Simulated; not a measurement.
Ge4H:
```
CELL_PARAMETERS angstrom
      4.06932     0.00000     0.00000
     -2.03466     3.52413     0.00000
      0.00000     0.00000    54.00000
ATOMIC_POSITIONS crystal
  Ge 0.33333 0.66667 0.40104
  Ge 0.66667 0.33333 0.41564
  Ge 0.66667 0.33333 0.46158
  Ge 0.00000 0.00000 0.47696
  Ge 0.00000 0.00000 0.52304
  Ge 0.33333 0.66667 0.53842
  Ge 0.33333 0.66667 0.58436
  Ge 0.66667 0.33333 0.59896
  H  0.33333 0.66667 0.37216
  H  0.66667 0.33333 0.62784
```
Free-standing layer in the xy plane with vacuum along z and no interaction between images.

In-plane strain on the PBE-relaxed layer, atoms relaxed; PBE (plane waves, PAW). Strained cells keep their symmetry and size, so buckling under compression is not allowed; words on stability below refer to the unstrained layer.

| strain x / y (%) | ΔE (meV/atom) | tension xx (N/m) | tension yy (N/m) | thickness (Å) |
|---|---|---|---|---|
| -4 / -4 | (withheld) | (withheld) | (withheld) | (withheld) |
| -2 / -2 | 7.8 | -4.58 | -4.58 | 13.90 |
| -1 / 0 | 0.8 | -1.74 | -0.39 | 13.83 |
| 0 / 0 | 0.0 | 0.00 | 0.00 | 13.81 |
| 1 / 0 | 0.7 | 1.65 | 0.37 | 13.78 |
| 2 / 2 | 7.1 | 3.71 | 3.71 | 13.72 |
| 4 / 4 | (withheld) | (withheld) | (withheld) | (withheld) |

**Question.** Some entries are withheld; supply them.

**Answer.** 
- -4 / -4, ΔE (meV/atom): 32.9
- -4 / -4, tension xx (N/m): -10.07
- -4 / -4, tension yy (N/m): -10.07
- -4 / -4, thickness (Å): 14.00
- 4 / 4, ΔE (meV/atom): 26.1
- 4 / 4, tension xx (N/m): 6.60
- 4 / 4, tension yy (N/m): 6.60
- 4 / 4, thickness (Å): 13.64

Space group P-3m1 (diamond (111) sheet of 4 bilayers). The layer was typed in or built on a layer type; whether it exists free-standing was not checked. Symmetry was held in the PBE relaxation; whether a distortion lowers the energy is not shown.

Potentials: the later of the program's two PAW sets.
